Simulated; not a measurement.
## Co2C, first-principles data

Co$_{2}$C:
```yaml
crystal:
  lattice:
    - [2.78373, 0.00000, 0.00000]
    - [-1.39187, 2.41078, 0.00000]
    - [0.00000, 0.00000, 4.16932]
  atoms:
    - { symbol: C, position: [0.00000, 0.00000, 0.00000] }
    - { symbol: Co, position: [0.33333, 0.66667, 0.24067] }
    - { symbol: Co, position: [0.66667, 0.33333, 0.75933] }
```

Space group P-3m1 (No. 164); conventional cell a = b = 2.784 Å, c = 4.169 Å, α = β = 90.00°, γ = 120.00°.

Method: plane-wave PAW PBE. The cell and atoms are relaxed at this level. Other levels are named where they apply.

**Cell and energy**

```yaml
volume_per_atom: 9.33 Å³
density: 7.71 g/cm³
Formation energy from the elements (no fitted shifts): 0.28 eV/atom
```

**Electronic structure**

```yaml
electronic_character: metallic (no gap)
Density of states at the Fermi level: 1.0 states/eV per atom (mean over ±0.08 eV)
```

**Magnetism**

```yaml
magnetic_order: non-magnetic (starting moments vanished)
```

**Mechanics**

```yaml
Bulk modulus (Birch–Murnaghan fit): 189 GPa
Pressure derivative B′: 5.8
```

A made-up cell: these elements were put on the sites of a structure type; neither database checked (COD, Materials Project) lists it. COD files the formula under space group No. 58. Its standing as an ambient phase is unchecked. The PBE relaxation kept the symmetry of its start; its stability against distortions is not shown here. The workflow began spin-polarised and lost its moments. The references are the lowest solids computed at this level, not always the standard phases.

Potentials: the earlier of the program's two PAW sets.
